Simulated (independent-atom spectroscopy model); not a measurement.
TbGePd₂: ion backscattering

Material: TbGePd₂, density 10.091 g/cm³ (from a DFT-relaxed cell). Calculated for a thin film: kinematic factor at the mean atomic weight, Rutherford cross section in the laboratory frame with L'Ecuyer screening, area = atoms × cross section. Energy loss, isotope splitting and nuclear resonances are left out, resolution is ideal, and atoms about as light as the ion give no peak.

Conditions: 2 MeV ⁴He ions, scattering angle 150°.

```tsv
energy (keV)	assignment	relative intensity	kinematic factor	cross section (b/sr)
1628	Ge	24.2	0.8139	1.51
1738	Pd	100.0	0.8690	3.12
1821	Tb	99.5	0.9103	6.20
```
